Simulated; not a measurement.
Phonons of AcN (WC-type structure)

Level of theory: DFT, PBEsol, scalar-relativistic, no spin polarisation; plane waves to 600 eV with PAW datasets, Gaussian smearing of 0.15 eV; PAW files: the program's generated set soft_2.

```cif
data_structure
_symmetry_space_group_name_H-M 'P 1'
_symmetry_Int_Tables_number 1
_cell_length_a 3.6555
_cell_length_b 3.6555
_cell_length_c 3.3340
_cell_angle_alpha 90.000
_cell_angle_beta 90.000
_cell_angle_gamma 120.000
_cell_volume 38.58
loop_
_atom_site_label
_atom_site_type_symbol
_atom_site_fract_x
_atom_site_fract_y
_atom_site_fract_z
_atom_site_occupancy
Ac1 Ac 0.00000 0.00000 0.00000 1
N1 N 0.66667 0.33333 0.50000 1
```

The structure was built from a prototype; whether the compound forms in it isn't claimed.

Force constants come from finite displacements in a 3×3×2 supercell (the unit cell's 12×12×10 k-mesh, folded to it); the long-range dipole term is not included. Masses typed (u): Ac 227.0. Points in reciprocal vectors of this cell: Γ = (0.000, 0.000, 0.000), M = (0.500, 0.000, 0.000), K = (0.333, 0.333, 0.000), A = (0.000, 0.000, 0.500), L = (0.500, 0.000, 0.500), H = (0.333, 0.333, 0.500).

Q: Is the structure dynamically stable along this path, and where does the spectrum end?

A: No: a branch is imaginary, down to 149i cm⁻¹ at Γ. The highest frequency is 490 cm⁻¹, at A. Points that don't fit the supercell are interpolated.

Frequencies at the named points (cm⁻¹, imaginary ones negative):
| point | ω (cm⁻¹) |
| --- | --- |
| Γ | -149 0 0 0 203 203 |
| M | -66 79 140 152 153 485 |
| K | -62 115 130 154 259 433 |
| A | 29 29 149 209 209 490 |
| L | 55 109 115 264 289 355 |
| H | 94 96 97 179 329 356 |

The crystal is a metal or nearly so; low and unstable modes depend on mesh and smearing.

It ran for 28 min on 4 threads of Arm Neoverse V1 (shared host), peak memory 7.6 GiB.

Scalar-relativistic only: spin–orbit splittings of the heavy atoms' levels are missing.
